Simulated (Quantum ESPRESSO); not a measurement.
## Quadrupole interaction in SrCa(HCl)2 (changed cell)

```yaml
crystal:
  lattice:
    - [3.98759, 0.00000, 0.00000]
    - [0.00000, 3.98759, 0.00000]
    - [0.00000, 0.00000, 6.97892]
  atoms:
    - { symbol: Sr, position: [0.00000, 0.50000, 0.80159] }
    - { symbol: Ca, position: [0.50000, 0.00000, 0.19350] }
    - { symbol: H, position: [0.50000, 0.50000, 0.00911] }
    - { symbol: H, position: [0.00000, 0.00000, 0.00911] }
    - { symbol: Cl, position: [0.50000, 0.00000, 0.64447] }
    - { symbol: Cl, position: [0.00000, 0.50000, 0.34223] }
```
The cell was made here from a computed Materials Project entry: one of 2 Ca replaced by Sr, cell and atoms relaxed (PBE without dispersion, pw.x of a modified build of Quantum ESPRESSO, symmetry kept). The parent is CaHCl in P4/nmm; whether this form has been observed was not checked. The swapped cell is a model, not a known phase. Stability against distortions was not tested.

Computed: field gradients by the PAW reconstruction of the field gradient on a scalar-relativistic PBE ground state (Quantum ESPRESSO, JTH datasets), 30 Ha, k-mesh 6×6×4 through Γ.

| site | site symmetry | Vzz (a.u.) | η_Q | ∣C_Q∣ (MHz) |
|---|---|---|---|---|
| Sr (atom 1) | 4mm | 0.089 | 0.00 | 6.35 (⁸⁷Sr) |
| Ca (atom 2) | 4mm | 0.096 | 0.00 | 0.92 (⁴³Ca) |
| H (atoms 3, 4) | 2mm | under 0.02 | – | under 0.013 (²H) |
| Cl1 (atom 5) | 4mm | -0.044 | 0.00 | 0.84 (³⁵Cl) |
| Cl2 (atom 6) | 4mm | -0.210 | 0.00 | 4.03 (³⁵Cl) |

Quadrupole moments taken as inputs (sizes, barn, from the tables of PySCF and pymatgen): ⁸⁷Sr 0.305, ⁴³Ca 0.0408, ²H 0.00286, ³⁵Cl 0.0817.

Principal values are ordered |Vxx| ≤ |Vyy| ≤ |Vzz|, η = (Vxx − Vyy)/Vzz, and C_Q = eQVzz/h is given by its size. Cores are frozen. Against all-electron runs on small test molecules, this scheme's |Vzz| missed by −3 to −9 % on Cl. Sr, Ca had no test against all-electron runs. The structure is static (0 K, no zero-point motion).
